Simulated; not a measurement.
NaNbO₃:
Space group Pnma (No. 62); a = 5.5232 Å, b = 7.7749 Å, c = 5.4599 Å, α = 90.00°, β = 90.00°, γ = 90.00°

| atom | site | symmetry | x | y | z |
|---|---|---|---|---|---|
| Na | 4c | .m. | 0.0242 | 0.7500 | 0.4958 |
| Nb | 4a | -1 | 0.0000 | 0.0000 | 0.0000 |
| O | 4c | .m. | 0.0132 | 0.2500 | 0.0674 |
| O | 8d | 1 | 0.2136 | 0.0345 | 0.7127 |

Relaxed with PBEsol.

### Question
Which orbitals make up the states near the band edges at the PBEsol level (PAW)?

### Answer
Top 1 eV of the valence band: O 2p 96 %. Bottom 1 eV of the conduction band: Nb 4d 86 %, O 2p 12 %. Projections are on Löwdin-orthogonalised atomic valence shells; empty p or d shells of many metals are not among them.

### Question
Tabulate the density of states.

### Answer
States/eV per cell of 20 atoms, in 0.25 eV bins, energy from the valence-band maximum.

| E (eV) | total | O 2p | Nb 4d | Na 3s |
|---|---|---|---|---|
| -5.35 | 0.00 | 0.00 | 0.00 | 0.00 |
| -5.10 | 6.74 | 4.07 | 2.49 | 0.00 |
| -4.85 | 10.32 | 6.52 | 3.22 | 0.01 |
| -4.60 | 9.55 | 6.18 | 2.80 | 0.05 |
| -4.35 | 13.60 | 8.89 | 4.01 | 0.11 |
| -4.10 | 14.69 | 9.79 | 4.13 | 0.15 |
| -3.85 | 11.89 | 8.18 | 3.06 | 0.10 |
| -3.60 | 10.57 | 7.48 | 2.43 | 0.14 |
| -3.35 | 13.59 | 9.73 | 3.12 | 0.13 |
| -3.10 | 13.04 | 9.53 | 2.85 | 0.11 |
| -2.85 | 14.88 | 11.08 | 3.10 | 0.09 |
| -2.60 | 15.51 | 11.79 | 3.06 | 0.06 |
| -2.35 | 14.76 | 11.88 | 2.21 | 0.04 |
| -2.10 | 11.26 | 9.35 | 1.32 | 0.06 |
| -1.85 | 11.59 | 9.93 | 0.98 | 0.15 |
| -1.60 | 12.82 | 11.34 | 0.74 | 0.20 |
| -1.35 | 12.23 | 11.08 | 0.58 | 0.13 |
| -1.10 | 18.28 | 16.84 | 0.78 | 0.11 |
| -0.85 | 22.48 | 21.11 | 0.75 | 0.09 |
| -0.60 | 22.38 | 21.48 | 0.41 | 0.07 |
| -0.35 | 14.90 | 14.56 | 0.11 | 0.05 |
| -0.10 | 12.91 | 12.70 | 0.06 | 0.02 |
| 0.15 | 0.00 | 0.00 | 0.00 | 0.00 |
| 0.40 | 0.00 | 0.00 | 0.00 | 0.00 |
| 0.65 | 0.00 | 0.00 | 0.00 | 0.00 |
| 0.90 | 0.00 | 0.00 | 0.00 | 0.00 |
| 1.15 | 0.00 | 0.00 | 0.00 | 0.00 |
| 1.40 | 0.00 | 0.00 | 0.00 | 0.00 |
| 1.65 | 0.00 | 0.00 | 0.00 | 0.00 |
| 1.90 | 0.00 | 0.00 | 0.00 | 0.00 |
| 2.15 | 0.94 | 0.04 | 0.89 | 0.00 |
| 2.40 | 3.02 | 0.26 | 2.74 | 0.00 |
| 2.65 | 3.31 | 0.43 | 2.83 | 0.01 |
| 2.90 | 4.06 | 0.68 | 3.29 | 0.02 |
| 3.15 | 5.03 | 0.99 | 3.90 | 0.03 |
| 3.40 | 5.62 | 1.25 | 4.18 | 0.05 |
| 3.65 | 6.02 | 1.48 | 4.30 | 0.07 |
| 3.90 | 8.35 | 2.24 | 5.76 | 0.11 |
| 4.15 | 11.11 | 3.12 | 7.45 | 0.18 |
| 4.40 | 11.95 | 3.41 | 7.83 | 0.22 |
| 4.65 | 14.10 | 4.09 | 8.97 | 0.36 |
| 4.90 | 9.99 | 2.89 | 6.09 | 0.35 |
| 5.15 | 8.04 | 2.38 | 4.75 | 0.31 |
| 5.40 | 4.08 | 1.22 | 2.36 | 0.19 |
| 5.65 | 0.41 | 0.13 | 0.23 | 0.02 |
| 5.90 | 0.09 | 0.00 | 0.00 | 0.05 |
| 6.15 | 0.38 | 0.01 | 0.01 | 0.18 |
| 6.40 | 0.65 | 0.04 | 0.04 | 0.28 |
| 6.65 | 1.14 | 0.08 | 0.23 | 0.38 |
| 6.90 | 6.29 | 0.74 | 3.39 | 0.51 |

The PBEsol relaxation kept the symmetry of its start. The run is not spin-polarised. Scalar-relativistic: spin–orbit coupling is off unless named, which matters more the heavier the elements.

Potentials: the later of the program's two PAW sets.
